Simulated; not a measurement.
GdThN2

The computed numbers are results of LDA, scalar-relativistic (collinear spin) in a plane-wave PAW code at 420 eV, Γ-centred 10×10×10 mesh, 0.05 eV Gaussian smearing; PAW files: the program's generated set soft_2.

```
Gd N Th
1.0
     1.77215    1.02315    5.75329
    -1.77215    1.02315    5.75329
     0.00000   -2.04630    5.75329
Gd N Th
1 2 1
Direct
  0.50000 0.50000 0.50000
  0.75048 0.75048 0.75048
  0.24952 0.24952 0.24952
  0.00000 0.00000 0.00000
```

The chain of runs began from a structure of the Materials Project database, expanded in volume; all values here are this work's own. Such entries can be computed or ordered models and not known phases.

Magnetic state: ferromagnetic, site spin moments Gd 6.82 μB.

Path: Γ–T–H2 | H0–L–Γ–S0 | S2–F–Γ, with Γ = (0.000, 0.000, 0.000), T = (0.500, 0.500, 0.500), H2 = (0.812, 0.188, 0.500), H0 = (0.500, -0.188, 0.188), L = (0.500, 0.000, 0.000), S0 = (0.344, -0.344, 0.000), S2 = (0.656, 0.000, 0.344), F = (0.500, 0.000, 0.500) in reciprocal vectors of the calculation's cell.

Is it a metal or an insulator, and if it has a gap, where are the band edges on this path?

A metal: bands cross the Fermi level.

Bands as a text map, energy in eV from the Fermi level (dashes), each leg drawn with the same width, + spin up, o spin down, # both:
```
  2.86 |  o+ooo ooo+o+oo         +####   + ##o+oo#+      +o +o 
  2.57 | o#o +  +###+#++o    #######ooo oo#oo#o++   o######oo+ 
  2.29 |##+++o##o+    ###o o#+   +###+######+#+   o##+  + +# o#
  2.00 |o+ oo ++#       +#o#oooooo ++ooo##+ooooooo++     o +##o
  1.71 |#oo+++   oo   ooo#+oo        ###oo## #o+++       +oo#o#
  1.43 |###ooooo#oooooooo###oooooo#ooo####oo###oooooooooooooo##
  1.14 |oo#ooooooooooooo#ooo##oo##oooo#o#ooo#ooooooooooooo##o#o
  0.86 |ooo+oo   +    ++ooo#o ++ oo  +ooo++#ooo##o       o +#oo
  0.57 |   o##ooo    +oo  oo+oooo   +o   o  o  oo         ooo  
  0.29 |      ++#o#++#      o#     +o     oo     #         o   
  0.00 |---------##o#---------#####o----------------------+----
 -0.29 |           #                              #       o    
 -0.57 |                                           #           
 -0.86 |                                            #    #     
 -1.14 |                                             #         
 -1.43 |                                           o#####      
 -1.71 |++                       o    +++    o oo##+ ++#+o    +
 -2.00 |++++      +   oo####oo###+# +++++++ ###++   ####o+   ++
 -2.29 |ooo++    +####++  ###+    +#+#ooo#o#+########o  #o# +oo
 -2.57 |  oo#++++o  # ####  ######o#oo   # #o  ##  #     ##+#o 
 -2.86 |   o #  #++++#          +##o#o   o#      ##        #   
 -3.14 |    o #####o#####+ o#####o#++     #+   ####       ##o  
 -3.43 |     ##o#oo +++++##+++###++#++   # #++#++###+    +# #  
 -3.71 |+++####+++++##+++++++#++++++##+++##+##+##++###++##+#+#+
 -4.00 |###+++ o++##++oooooooo######++###++##+#+++++++###++#++#
 -4.29 |    +++##o#++++++###++++++##+     +#++###o         +   
 -4.57 |      o++#+       +       ++o     #+oo   +o       #    
 -4.86 |    o#+                     +    o  ++    +#     o  #  
        Γ      T      HH       L       Γ       SS      F      Γ
```

Without a U the 4f levels of Gd lie too near the Fermi level, so their share of the states there, and what hangs on it, is overstated. Spin–orbit coupling, which matters for such heavy elements, is left out. The run wasn't fully tested for a lower electronic state. Site moments are of spin, integrated over atomic spheres. No antiparallel order was tried.

Cost: the run behind this (4 atoms in its input, 2 SCF iterations) needed 49 s on 4 threads of Arm Neoverse N1. Launch command: `dft run input.yaml --threads 4 --pin off --max-ram 4096MiB --backend cpu --events-out ev --progress --plain --runs-dir out`. The host was shared, so the time is rough. The program was a development build.
